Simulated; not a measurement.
Input:

SrCo2Si2:
```cif
data_Co4Si4Sr2
_chemical_formula_sum 'Sr2 Co4 Si4'
_space_group_name_H-M_alt 'I4/mmm'
_space_group_IT_number 139
_space_group_name_Hall '-I 4 2'
_cell_length_a 3.90248
_cell_length_b 3.90248
_cell_length_c 10.86503
_cell_angle_alpha 90.000
_cell_angle_beta 90.000
_cell_angle_gamma 90.000
loop_
_atom_site_label
_atom_site_type_symbol
_atom_site_symmetry_multiplicity
_atom_site_Wyckoff_symbol
_atom_site_fract_x
_atom_site_fract_y
_atom_site_fract_z
_atom_site_occupancy
Sr1 Sr 2 a 0.00000 0.00000 0.00000 1
Co1 Co 4 d 0.00000 0.50000 0.25000 1
Si1 Si 4 e 0.00000 0.00000 0.35137 1
```
(The calculation used a cell of 5 atoms; values per cell refer to that cell.)

This is the r²SCAN-relaxed structure.

Question: All from r²SCAN in a plane-wave PAW code, unless another level is named. Predict the electronic character.

Answer: metallic (no gap).

Question: Next, the formation energy from the elements (no fitted shifts)?

Answer: -0.46 eV/atom.

Question: Next, the density of states at the Fermi level?

Answer: 0.31 states/eV per atom (mean over ±0.08 eV).

The workflow started from a Materials Project entry (that database holds measured and hypothetical structures alike); the Crystallography Open Database copy checked does not list it. Its standing as an ambient phase is unchecked. The cell was relaxed with r²SCAN under the symmetry of its start; its stability against distortions is not shown here. No spin polarisation was allowed. The references are the lowest solids computed at this level, not always the standard phases. Scalar-relativistic: spin–orbit coupling is off unless named, which matters more the heavier the elements.

Potentials: the later of the program's two PAW sets.
